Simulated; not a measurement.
NaCuO2 in space group C2/m (No. 12; Na on 2c, Cu on 2a, O on 4i) under volume change, PBEsol in a plane-wave PAW code, shape and atoms relaxed at each volume.

```json
[
 {"V (Å³/atom)": "10.513", "E − E(relaxed) (meV/atom)": "17.5", "P (GPa)": "5.84", "gap on the k-mesh (eV)": "0.43"},
 {"V (Å³/atom)": "10.860", "E − E(relaxed) (meV/atom)": "7.4", "P (GPa)": "3.58", "gap on the k-mesh (eV)": "0.45"},
 {"V (Å³/atom)": "11.207", "E − E(relaxed) (meV/atom)": "1.8", "P (GPa)": "1.68", "gap on the k-mesh (eV)": "0.47"},
 {"V (Å³/atom)": "11.553", "E − E(relaxed) (meV/atom)": "0.0", "P (GPa)": "0.00", "gap on the k-mesh (eV)": "0.48"},
 {"V (Å³/atom)": "11.900", "E − E(relaxed) (meV/atom)": "1.7", "P (GPa)": "-1.51", "gap on the k-mesh (eV)": "0.49"},
 {"V (Å³/atom)": "12.246", "E − E(relaxed) (meV/atom)": "[?]", "P (GPa)": "[?]", "gap on the k-mesh (eV)": "[?]"},
 {"V (Å³/atom)": "12.593", "E − E(relaxed) (meV/atom)": "[?]", "P (GPa)": "[?]", "gap on the k-mesh (eV)": "[?]"}
]
```

Fill in the missing entries.


- 12.246, E − E(relaxed) (meV/atom): 6.3
- 12.246, P (GPa): -2.81
- 12.246, gap on the k-mesh (eV): 0.50
- 12.593, E − E(relaxed) (meV/atom): 13.6
- 12.593, P (GPa): -3.91
- 12.593, gap on the k-mesh (eV): 0.50

What does a third-order Birch–Murnaghan fit give for V₀, B₀ and B′?

V₀ = 11.55 Å³/atom, B₀ = 52.7 GPa, B′ = 3.5.

How does the gap respond to pressure near equilibrium?

dE_g/d ln V ≈ 0.4 eV, so dE_g/dP = −(dE_g/d ln V)/B₀ ≈ -7.0 meV/GPa (for the gap sampled on this mesh).

The workflow started from a Materials Project entry (that database holds measured and hypothetical structures alike); the Crystallography Open Database files this formula in space group No. 12, but the cells were not matched. Whether it is the stable phase at ambient conditions was not checked. The cell was relaxed with PBEsol under the symmetry of its start; whether a distortion lowers the energy is not shown. No spin polarisation was allowed. No Hubbard U is applied.

Potentials: the later of the program's two PAW sets.
